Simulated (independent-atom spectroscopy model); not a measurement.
**X-ray reflectivity of Bi₂Se₃ / C / WO₃ / TiN / GaN**

Calculated: specular X-ray reflectivity by Parratt recursion with Névot-Croce roughness and Henke factors; no beam divergence or background; θ is the grazing angle of incidence, not 2θ. Photon energy 8047.8 eV; layers from the top.

```tsv
layer	density (g/cm³)	thickness (nm)	roughness of its top (nm)
Bi₂Se₃	5.86	7	0.88
C	2.17	5.4	0.7
WO₃	6.88	4.43	0.42
TiN	4.97	12.2	0.54
GaN	6.15	substrate	0.44
```

| θ (°) | log₁₀ R |
| --- | --- |
| 0.08 | -0.02 |
| 0.11 | -0.03 |
| 0.14 | -0.04 |
| 0.17 | -0.05 |
| 0.2 | -0.07 |
| 0.23 | -0.09 |
| 0.26 | -0.14 |
| 0.29 | -0.28 |
| 0.32 | -1.41 |
| 0.35 | -1.19 |
| 0.38 | -0.77 |
| 0.41 | -0.71 |
| 0.44 | -0.84 |
| 0.47 | -1.05 |
| 0.5 | -1.26 |
| 0.53 | -1.49 |
| 0.56 | -1.81 |
| 0.59 | -2.36 |
| 0.62 | -3.11 |
| 0.65 | -2.84 |
| 0.68 | -2.63 |
| 0.71 | -2.63 |
| 0.74 | -2.66 |
| 0.77 | -2.69 |
| 0.8 | -2.80 |
| 0.83 | -3.09 |
| 0.86 | -3.76 |
| 0.89 | -4.82 |
| 0.92 | -3.72 |
| 0.95 | -3.46 |
| 0.98 | -3.44 |
| 1.01 | -3.43 |
| 1.04 | -3.33 |
| 1.07 | -3.23 |
| 1.1 | -3.23 |
| 1.13 | -3.34 |
| 1.16 | -3.54 |
| 1.19 | -3.79 |
| 1.22 | -3.99 |
| 1.25 | -4.12 |

The reflectivity stays below one half from 0.32° on. Away from its ends the grid shows 3 minima deeper than 0.02 in log₁₀ R, and log₁₀ R is -4.1 at 1.25°.
